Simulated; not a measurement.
GaRh3C:
```xyz
5
Lattice="4.0143 0.0000 0.0000 0.0000 4.0143 0.0000 0.0000 0.0000 4.0143" Properties=species:S:1:pos:R:3 pbc="T T T"
Ga     0.0000     0.0000     0.0000
Rh     0.0000     2.0072     2.0072
Rh     2.0072     0.0000     2.0072
Rh     2.0072     2.0072     0.0000
C      2.0072     2.0072     2.0072
```

Relaxed with r²SCAN. Special points in fractions of this cell's reciprocal vectors: Γ (0.000, 0.000, 0.000); X (0.000, 0.500, 0.000); M (0.500, 0.500, 0.000); R (0.500, 0.500, 0.500).

List the band energies nearest the Fermi level at these points for DFT-r²SCAN with spin–orbit coupling with PAW potentials.

In eV from the Fermi level; about four levels below and three above (degenerate sets whole), none deeper than 8.9 eV; points with the same levels are listed once.

```
k                                below                          above
-  -----------------------------------  -----------------------------
Γ  -1.80 -1.80 -1.80 -1.80 -0.14 -0.14  0.03 0.03 0.04 0.04 0.04 0.04
X              -1.18 -1.18 -0.02 -0.02            0.67 0.67 0.73 0.73
M              -1.24 -1.24 -0.75 -0.75            0.67 0.67 0.83 0.83
R              -0.16 -0.16 -0.16 -0.16  1.40 1.40 3.23 3.23 3.23 3.23
```

Space group Pm-3m (anti-perovskite). The start of the workflow was typed in or built on a structure type; neither database checked (COD, Materials Project) lists it. Its standing as an ambient phase is unchecked. The cell was relaxed with r²SCAN under the symmetry of its start; whether a distortion lowers the energy is not shown. The run is not spin-polarised.

Potentials: the earlier of the program's two PAW sets. The files were generated under PBE; for other functionals the program regenerates the frozen cores, and for LDA and PBEsol the local potential too.
